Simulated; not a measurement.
**RaS in the NiAs-type structure**

The computed numbers are results of PBEsol, scalar-relativistic (no spin polarisation) in a plane-wave PAW code at 600 eV, Γ-centred 6×6×4 mesh, 0.05 eV Gaussian smearing; PAW files: the program's generated set soft_2.

```xyz
4
Lattice="4.4977 0.0000 0.0000 -2.2488 3.8951 0.0000 0.0000 0.0000 7.9144" Properties=species:S:1:pos:R:3 pbc="T T T"
Ra    0.0000    0.0000    0.0000
Ra    0.0000    0.0000    3.9572
S     0.0000    2.5967    1.9786
S     2.2488    1.2984    5.9358
```

This is a trial structure: the heavier alkaline earths' oxides and chalcogenides take the rock-salt structure.

Elastic constants come from the stress of slightly strained cells with relaxed atoms, in GPa, Voigt order xx, yy, zz, yz, xz, xy in the Cartesian frame of the vectors above.

```
62.9 31.0 23.2  0.0  0.0  0.0
31.0 62.9 23.2  0.0  0.0  0.0
23.2 23.2 85.5  0.0  0.0  0.0
 0.0  0.0  0.0 22.6  0.0  0.0
 0.0  0.0  0.0  0.0 22.6  0.0
 0.0  0.0  0.0  0.0  0.0 15.9
```

Q: Work out the Voigt, Reuss and Hill moduli.

A: Voigt: K = (C11 + C22 + C33 + 2(C12 + C13 + C23))/9 = 41 GPa, G = (C11 + C22 + C33 − C12 − C13 − C23 + 3(C44 + C55 + C66))/15 = 21 GPa. Reuss, from the compliances S = C⁻¹: K = 40 GPa, G = 20 GPa. Hill means: K = 41 GPa, G = 21 GPa.

Q: And Young's modulus, Poisson's ratio, Pugh's ratio and the anisotropy?

A: E = 9KG/(3K + G) = 53 GPa, ν = (3K − 2G)/(6K + 2G) = 0.28, K/G = 1.97 (over the 1.75 that Pugh's rule, made for metals, takes as the line between brittle and ductile), universal anisotropy index 5G_V/G_R + K_V/K_R − 6 = 0.28. The eigenvalues of C are 15.9, 23, 23, 32, 57, 123 GPa, all positive.

Q: What sound velocities and Debye temperature follow for a polycrystal?

A: With a density of 6.181 g/cm³ (mean mass 129.0 u, 34.66 Å³/atom), K = 40.5 and G = 20.63 GPa from the unrounded constants, v_l = √((K + 4G/3)/ρ) = 3320 m/s and v_t = √(G/ρ) = 1830 m/s. The mean [(1/v_l³ + 2/v_t³)/3]^(−1/3) is 2040 m/s, and θ_D = (ħ/k_B)(6π²/V)^(1/3) v_m ≈ 190 K, with V the volume an atom. This is the low-temperature, elastic estimate.

The equation of state, an independent route, gives B0 = 40 GPa; its match is the Reuss value, 40 GPa, which holds for uniform pressure.

Run time: 42 s on 4 threads of Intel(R) Xeon(R) Platinum 8375C CPU @ 2.90GHz (Ice Lake), with other jobs on the host, peak memory 1.1 GiB.

 Scalar-relativistic only: spin–orbit splittings of the heavy atoms' levels are missing.
